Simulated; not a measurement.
# Cd2S: a first pass over candidate cells

All numbers below come from DFT PBE, scalar-relativistic, plane waves, PAW. Each cell gets a short relaxation within its symmetry: 420 eV, a coarse mesh through Γ, smearing of 0.2 eV, at most 16 steps to 0.08 eV/Å and 0.8 GPa. No spin polarisation. Energies are free energies per atom, good to about 0.1 eV/atom between metallic cells, end volumes are rough, and groups of ends are read at 0.1 Å.

The candidates are structure types from databases with the species swapped, cells proposed by chemical analogy and random cells on Wyckoff sites, with guessed sizes.

```
 #                    made from                        sites  V start (Å³/atom)
 1        random sites (P4/mmm)              Cd 1d, 1c; S 1a               25.3
 2        random sites (P6/mmm)                  Cd 4h; S 2c               24.5
 3          random sites (P4mm)                  Cd 2c; S 1a               28.0
 4         random sites (F-43m)              Cd 4b, 4c; S 4d               27.4
 5  proposed by analogy (P-4m2)          Cd 2f, 1a, 1d; S 2g               24.4
 6         random sites (F-43m)              Cd 4c, 4a; S 4b               24.2
 7          NdTe2 cell (P4/nmm)              Cd 2c, 2a; S 2c               21.5
 8        random sites (P6/mmm)              Cd 3g, 1b; S 2e               24.2
 9   proposed by analogy (Pnma)              Cd 4c, 4c; S 4c               22.7
10          LaGa2 cell (P6/mmm)                  Cd 2d; S 1a               25.1
11        random sites (P4/mmm)                  Cd 2h; S 1a               23.6
12          random sites (Cmmm)                  Cd 4i; S 2c               28.6
13        random sites (I4/mmm)                  Cd 4e; S 2b               23.6
14        random sites (P6/mmm)          Cd 2c, 1a, 1b; S 2e               25.8
15  proposed by analogy (Fm-3m)                  Cd 8c; S 4a               22.7
16            PbI2 cell (P-3m1)                  Cd 2d; S 1a               24.5
17          Zr2Au cell (I4/mmm)                  Cd 4e; S 2a               28.1
18   proposed by analogy (P3m1)  Cd 1b, 1b, 1c, 1a; S 1a, 1b               24.6
19  proposed by analogy (P-3m1)                  Cd 2d; S 1a               22.6
20          Hg2Rh cell (P4/mmm)                  Cd 2e; S 1a               22.7
21            YbH2 cell (Fm-3m)                  Cd 8c; S 4a               22.2
```

Question: What does the screen give?

Answer: The lowest end has space group P-3m1 (No. 164) and 22.6 Å³/atom; candidates 16 and 19 both fall into it. The lowest start before relaxing, candidate 5, ends close behind. 3 other ends lie within 0.1 eV/atom of it, so the top isn't resolved yet.

```
 #  E start (eV/atom)  E end (eV/atom)  end group  V end (Å³/atom)       finished  same end as
19               0.05             0.00      P-3m1             22.6            yes            -
16               0.10             0.00      P-3m1             22.6            yes           19
 5               0.03             0.00      P-4m2             25.8            yes            -
18               0.13             0.02       P3m1             26.8            yes            -
 9               0.32             0.07       Pnma             22.5  stopped early            -
12               0.46             0.13       Cmmm             27.3            yes            -
 7               0.36             0.14     P4/nmm             23.0            yes            -
11               0.19             0.14     P4/mmm             23.8            yes            -
 3               0.95             0.24     P4/mmm             23.7            yes            -
 1               0.49             0.25     P4/mmm             28.3            yes            -
20               0.57             0.26     P4/mmm             23.8            yes            3
17               0.57             0.30     I4/mmm             21.5            yes            -
21               0.38             0.33      Fm-3m             25.6            yes            -
15               0.37             0.33      Fm-3m             25.6            yes           21
 6               0.35             0.35      F-43m             25.0            yes            -
 4               0.38             0.35      F-43m             25.1            yes            6
13               1.59             0.37     I4/mmm             31.9            yes            -
14               1.61             0.43     P6/mmm             38.3            yes            -
 8               2.36             0.52     P6/mmm             37.3            yes            -
 2               2.99             0.53     P6/mmm             52.8            yes            -
10               0.83             0.58     P6/mmm             23.8            yes            -
```

Energies count from the lowest end; groups are read at 0.1 Å. Cells stopped early, at the step cap or the time limit, are upper bounds. Ends are matched loosely, so a merged end can be a slightly distorted copy, and ends listed apart can be strained forms of one structure.

The runs shown took about 8.7 CPU minutes on Intel(R) Xeon(R) 6975P-C (Granite Rapids), a shared host. Some structure types and database cells were kept out of the candidates from the start, so a known form may be missing.
